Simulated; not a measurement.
# Li3Rh: stable or not

The structure comes from a generated guess, relaxed at this level; another structure or a mixture of phases may lie lower.

Theory: DFT PBE, scalar-relativistic, plane waves, PAW. Settings of the last relaxation (4-atom cell): 420 eV, 18×18×6 k points, Gaussian smearing of 0.10 eV, no spin polarisation.

```
CELL_PARAMETERS angstrom
2.75258 0.00000 0.00000
-1.37629 2.38380 0.00000
0.00000 0.00000 9.41406
ATOMIC_POSITIONS crystal
Li 0.66667 0.33333 0.78120
Li 0.66667 0.33333 0.21880
Li 0.00000 0.00000 0.50000
Rh 0.00000 0.00000 0.00000
```

Formation energies are uncorrected and refer to the elements' standard structures at the same level.

Q: These tests were run: energy against the elements; phonons on a 3×3×1 q mesh; elastic tensor. What do they show?

A:

```
                       test                         result
energy against the elements                  −0.08 eV/atom
  phonons on a 3×3×1 q mesh  no imaginary mode on the mesh
             elastic tensor         least eigenvalue 5 GPa
```

It fails none of these tests outright. Other phases of the system weren't compared here, so this isn't yet thermodynamic stability. Undecided within the accuracy: elastic tensor.

The run for the phonons used an 18×18×6 k mesh and Fermi–Dirac smearing of 0.15 eV. The run for the elastic tensor used an 18×18×6 k mesh and Fermi–Dirac smearing of 0.15 eV.

Wall-clock times, where recorded: PBE single point (2 runs, 4 atoms), 0.98 to 5.3 s each; PBE cell relaxation (4 atoms), 17 s; PBE elastic-constant run (4 atoms), 9 min; PBE phonon run, 18 min. They ran on one thread of Intel Xeon 6975P-C (Granite Rapids). The times give a sense of scale, and aren't a controlled comparison. The hosts were shared with other jobs. The program was a development build.
